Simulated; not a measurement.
## ZnIn2Te4: vacancy hop by nudged elastic band

The input file (plane waves):

```yaml
crystal:
  lattice:
    - [0.0, 6.145947, -2.5e-07]
    - [6.145947, 0.0, -2.5e-07]
    - [6.1459465, 6.1459465, -12.2878785]
  atoms:
    - { symbol: In, position: [0.50503443, 0.49977033, 0.0002157] }
    - { symbol: In, position: [0.74738804, 0.24440415, 0.2523648] }
    - { symbol: Zn, position: [-0.00050747, -0.0004689, -0.00100541] }
    - { symbol: Te, position: [0.37594482, 0.37611486, 0.37503292] }
    - { symbol: Te, position: [0.62672368, 0.12519451, 0.12516141] }
    - { symbol: Te, position: [0.12083031, 0.62304374, 0.12441748] }
    - { symbol: In, position: [0.49761573, 0.49717236, 0.50255911] }
    - { symbol: In, position: [0.75034261, 0.24854579, 0.74968293] }
    - { symbol: Zn, position: [-0.00044933, -0.00251103, 0.4990771] }
    - { symbol: Te, position: [0.37096688, 0.37385882, 0.87629368] }
    - { symbol: Te, position: [0.62080839, 0.12267173, 0.62594559] }
    - { symbol: Te, position: [0.8758735, 0.87722807, 0.87749158] }
    - { symbol: Te, position: [0.12156787, 0.62642135, 0.62539373] }
kpoints:
  mp_grid: { grid: [3, 3, 1] }
magnetization:
  spin_polarized: false
scf:
  occupations: { method: cold, width: 0.15 }
hamiltonian:
  pseudopotentials: { kind: paw }
  xc: pbesol
basis:
  ecutwfc: 420
neb:
  images: 5
  relax_end_points: true
  climbing: true
  f_tol: 0.1
  max_iterations: 40
  order_check: false
  final_atoms:
    - { symbol: In, position: [0.50503443, 0.49977033, 0.0002157] }
    - { symbol: In, position: [0.74738804, 0.24440415, 0.2523648] }
    - { symbol: Zn, position: [-0.00050747, -0.0004689, -0.00100541] }
    - { symbol: Te, position: [0.37594482, 0.37611486, 0.37503292] }
    - { symbol: Te, position: [0.62672368, 0.12519451, 0.12516141] }
    - { symbol: Te, position: [0.12083031, 0.62304374, 0.12441748] }
    - { symbol: In, position: [0.49761573, 0.49717236, 0.50255911] }
    - { symbol: In, position: [0.75034261, 0.24854579, 0.74968293] }
    - { symbol: Zn, position: [-0.00044933, -0.00251103, 0.4990771] }
    - { symbol: Te, position: [0.37096688, 0.37385882, 0.87629368] }
    - { symbol: Te, position: [0.8712254, 0.86953757, 0.37475286] }
    - { symbol: Te, position: [0.8758735, 0.87722807, 0.87749158] }
    - { symbol: Te, position: [0.12156787, 0.62642135, 0.62539373] }
```

The command:

```bash
dft run input.yaml --threads 4 --pin off --max-ram 8192MiB --backend cpu --events-out ev --progress --plain --runs-dir out
```

Origin of the cell: a database entry, scaled a little.

The cell is 1×1×2 cells of ZnIn2Te4 with one Te taken out; atom 11 (Te) hops into the empty site, 4.34 Å away before the end points are relaxed. All atoms were shaken by about 0.02 Å first.

Output (shortened):

```
SCF iter   1: F=—  HF=-76974.157404 eV  Δρ=2.94e-3  dr2=1.03e-1
SCF iter   2: F=—  HF=-76974.081376 eV  S|Δr|=   1.50e-1  Δρ=1.35e-3  dr2=1.72e-2
SCF iter   3: F=—  HF=-76974.055635 eV  S|Δr|=   6.77e-2  Δρ=8.12e-4  dr2=4.41e-3
[… 11 lines left out …]
SCF iter  15: F=—  HF=-76974.432255 eV  S|Δr|=   4.02e-9  Δρ=1.20e-5  dr2=1.32e-6  defer=55
SCF iter  16: F=—  HF=-76974.432255 eV  S|Δr|=  7.00e-10  Δρ=4.22e-6  dr2=1.57e-7  defer=55
SCF iter  17: F=-76974.432255 eV  HF=-76974.432255 eV  S|Δr|=  1.88e-11  Δρ=2.24e-6  dr2=2.90e-8
NEB iter   1: max|band force component| = 3.438e2 eV/Å  barrier→ = 87.6908 eV  barrier← = 87.6870 eV  Δτ_max = 0.2000 Å  (109 SCF iters)
NEB iter   2: max|band force component| = 9.731e1 eV/Å  barrier→ = 29.1909 eV  barrier← = 29.1871 eV  Δτ_max = 0.2000 Å  (60 SCF iters)
NEB iter   3: max|band force component| = 6.576e1 eV/Å  barrier→ = 19.4553 eV  barrier← = 19.4515 eV  Δτ_max = 0.1996 Å  (59 SCF iters)
NEB iter   4: max|band force component| = 2.651e1 eV/Å  barrier→ = 8.2591 eV  barrier← = 8.2553 eV  Δτ_max = 0.2000 Å  (60 SCF iters)
NEB iter   5: max|band force component| = 1.425e1 eV/Å  barrier→ = 4.8763 eV  barrier← = 4.8725 eV  Δτ_max = 0.2000 Å  (61 SCF iters)
NEB iter   6: max|band force component| = 6.143e0 eV/Å  barrier→ = 2.7516 eV  barrier← = 2.7478 eV  Δτ_max = 0.2000 Å  (58 SCF iters)
NEB iter   7: max|band force component| = 3.066e0 eV/Å  barrier→ = 2.3084 eV  barrier← = 2.3046 eV  Δτ_max = 0.2000 Å  (63 SCF iters)
NEB iter   8: max|band force component| = 1.571e0 eV/Å  barrier→ = 2.0086 eV  barrier← = 2.0048 eV  Δτ_max = 0.1023 Å  (58 SCF iters)
NEB iter   9: max|band force component| = 1.123e0 eV/Å  barrier→ = 1.7914 eV  barrier← = 1.7876 eV  Δτ_max = 0.1014 Å  (57 SCF iters)
NEB iter  10: max|band force component| = 7.921e-1 eV/Å  barrier→ = 1.6589 eV  barrier← = 1.6551 eV  Δτ_max = 0.0995 Å  (54 SCF iters)
NEB iter  11: max|band force component| = 3.984e-1 eV/Å  barrier→ = 1.5141 eV  barrier← = 1.5103 eV  CI = image 3  Δτ_max = 0.2000 Å  (54 SCF iters)
NEB iter  12: max|band force component| = 4.146e-1 eV/Å  barrier→ = 1.5795 eV  barrier← = 1.5757 eV  CI = image 3  Δτ_max = 0.2000 Å  (57 SCF iters)
NEB iter  13: max|band force component| = 3.143e-1 eV/Å  barrier→ = 1.6508 eV  barrier← = 1.6470 eV  CI = image 3  Δτ_max = 0.1966 Å  (62 SCF iters)
NEB iter  14: max|band force component| = 3.313e-1 eV/Å  barrier→ = 1.6667 eV  barrier← = 1.6629 eV  CI = image 3  Δτ_max = 0.1008 Å  (50 SCF iters)
NEB iter  15: max|band force component| = 1.145e-1 eV/Å  barrier→ = 1.6358 eV  barrier← = 1.6320 eV  CI = image 3  Δτ_max = 0.1980 Å  (56 SCF iters)
NEB iter  16: max|band force component| = 3.634e-1 eV/Å  barrier→ = 1.6322 eV  barrier← = 1.6284 eV  CI = image 3  Δτ_max = 0.1000 Å  (63 SCF iters)
NEB iter  17: max|band force component| = 4.247e-1 eV/Å  barrier→ = 1.6301 eV  barrier← = 1.6263 eV  CI = image 3  Δτ_max = 0.1991 Å  (62 SCF iters)
NEB iter  18: max|band force component| = 1.358e-1 eV/Å  barrier→ = 1.6295 eV  barrier← = 1.6257 eV  CI = image 3  Δτ_max = 0.1002 Å  (63 SCF iters)
NEB iter  19: max|band force component| = 2.595e-1 eV/Å  barrier→ = 1.6293 eV  barrier← = 1.6255 eV  CI = image 3  Δτ_max = 0.0452 Å  (61 SCF iters)
NEB iter  20: max|band force component| = 5.069e-2 eV/Å  barrier→ = 1.6292 eV  barrier← = 1.6254 eV  CI = image 3  Δτ_max = 0.0000 Å  (61 SCF iters)
--- NEB band (7 images, 20 band iterations, 1228 SCF iterations, 215 more in tests of the images' electronic states and relaxations of end points) ---
  forward barrier  = 1.629170 eV
  backward barrier = 1.625357 eV
  lagrangian_above_aufbau_ev (what the smearing adds, to first order; not taken off the barriers): saddle image -0.000000 eV, end points +0.000000 and +0.000000 eV
  climbing image's point = of an order that was not read
  energies are F+E_penalty+E_count in eV, relative to image 0
  image     s (Å)  Δ vs image 0  max|band force component| (eV/Å)
      0    0.0000      0.000000                                 —
      1    1.3904      0.693924                          9.875e-3
      2    2.7809      1.050190                          5.069e-2
  *   3    4.1713      1.629170                          6.006e-3
      4    5.3139      1.022393                          2.248e-2
      5    6.4567      0.470394                          8.742e-3
      6    7.5995      0.003813                                 —
```

The converged band:

```tsv
image	path over all atoms (Å)	ΔF (eV)	Te x	y	z (Å)
0	0.00	0.000	4.77	7.52	-7.40
1	1.39	0.694	5.59	8.21	-6.82
2	2.78	1.050	6.61	8.42	-6.42
3	4.17	1.629	7.06	8.15	-5.82
4	5.31	1.022	7.50	7.99	-5.12
5	6.46	0.470	7.61	7.96	-4.80
6	7.60	0.004	7.49	7.88	-4.58
```

Relaxed start, forces in eV/Å:

```xyz
13
Lattice="0.000 6.146 0.000 6.146 0.000 0.000 6.146 6.146 -12.288" Properties=species:S:1:pos:R:3:forces:R:3 pbc="T T T" image=0
In    2.993    3.056   -0.085    0.005   -0.003    0.000
In    2.580    6.183   -3.367   -0.006    0.007    0.001
Zn   -0.244   -0.080   -0.105    0.002    0.001    0.003
Te    4.638    4.487   -4.389   -0.002   -0.006   -0.004
Te    1.118    4.408   -1.672   -0.007    0.003   -0.006
Te    4.554    1.490   -1.824    0.006    0.002    0.002
In    6.656    6.270   -5.506   -0.004   -0.004    0.004
In    6.204    9.187   -9.192    0.004   -0.004   -0.005
Zn    3.595    3.502   -6.511   -0.004    0.008    0.003
Te    7.637    7.386  -10.807   -0.001    0.005   -0.003
Te    4.765    7.521   -7.399    0.003   -0.001    0.004
Te   10.566   10.892  -10.618    0.000   -0.003   -0.003
Te    7.899    4.808   -7.737    0.004   -0.005    0.002
```

Highest image (3), forces in eV/Å:

```xyz
13
Lattice="0.000 6.146 0.000 6.146 0.000 0.000 6.146 6.146 -12.288" Properties=species:S:1:pos:R:3:forces:R:3 pbc="T T T" image=3
In    2.781    3.058   -0.032   -0.001    0.000    0.000
In    2.484    6.326   -3.400   -0.001   -0.003    0.001
Zn   -0.408    0.005   -0.075   -0.003    0.001   -0.002
Te    4.505    4.429   -4.402   -0.001    0.001    0.002
Te    0.982    4.501   -1.649    0.000   -0.001   -0.001
Te    4.433    1.576   -1.775    0.003    0.002    0.001
In    6.795    5.324   -5.880    0.001    0.005   -0.004
In    6.289    9.143   -8.693    0.000    0.002   -0.001
Zn    3.037    3.493   -6.308    0.000   -0.001    0.000
Te    7.438    7.415  -10.751    0.001    0.002   -0.002
Te    7.056    8.146   -5.817   -0.001   -0.004    0.003
Te   10.623   10.687  -10.592    0.001   -0.001    0.000
Te    8.468    5.005   -8.294    0.001   -0.003    0.002
```

Relaxed end, forces in eV/Å:

```xyz
13
Lattice="0.000 6.146 0.000 6.146 0.000 0.000 6.146 6.146 -12.288" Properties=species:S:1:pos:R:3:forces:R:3 pbc="T T T" image=6
In    3.067    3.011    0.075    0.000    0.001   -0.003
In    3.110    6.207   -3.099    0.003   -0.001    0.004
Zn    0.061   -0.233    0.090   -0.002    0.002    0.001
Te    4.764    4.764   -4.894    0.001    0.003    0.004
Te    1.382    4.425   -1.691    0.000   -0.003   -0.002
Te    4.889    1.524   -1.483    0.002    0.002   -0.001
In    6.021    6.637   -6.795    0.001   -0.001    0.000
In    6.104    8.717   -8.931   -0.004    0.000    0.000
Zn    2.642    3.589   -5.787   -0.002    0.002   -0.003
Te    7.875    7.265  -10.642   -0.002   -0.001    0.002
Te    7.494    7.879   -4.582   -0.001   -0.002   -0.001
Te   10.792   10.692  -10.475    0.002   -0.004   -0.002
Te    7.805    4.628   -7.911    0.003    0.002    0.002
```

Barrier of this path: 1.63 eV forwards, 1.63 eV backwards, after 20 band iterations.

Caveats: no spin-orbit coupling, though heavy elements are present; the k mesh is coarse if the cell is a metal; a small cell with a neutral vacancy and no spin, whose shape can make like sites unlike; the cell is held at a rescaled volume, and strain moves barriers; the hop was drawn among near neighbours and need not be the easiest path; few images and a loose tolerance, and neither the top nor the ends were tested for their order; another atom moves far along the path.

It ran for 16 min on 4 threads of Intel(R) Xeon(R) Platinum 8488C (Sapphire Rapids), with other jobs on the host, peak memory 2.3 GiB, from the program's own first density.
